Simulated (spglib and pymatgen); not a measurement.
## InS in Pnnm

Space group Pnnm (No. 58); a = 4.7070 Å, b = 10.6511 Å, c = 3.9549 Å, α = 90.00°, β = 90.00°, γ = 90.00°

| atom | site | symmetry | x | y | z |
|---|---|---|---|---|---|
| In | 4g | ..m | 0.1257 | 0.1193 | 0.0000 |
| S | 4g | ..m | 0.0387 | 0.6550 | 0.0000 |

Q: List all atoms of the conventional cell.

A: 8 atoms, in fractional coordinates:

```
atom       x       y       z
----  ------  ------  ------
In    0.1257  0.1193  0.0000
In    0.3743  0.6193  0.5000
In    0.6257  0.3807  0.5000
In    0.8743  0.8807  0.0000
S     0.0387  0.6550  0.0000
S     0.4613  0.1550  0.5000
S     0.5387  0.8450  0.5000
S     0.9613  0.3450  0.0000
```

Coordinates from mp-19795 of the Materials Project (computed, not measured). Analysis: spglib and pymatgen, 0.01 Å.
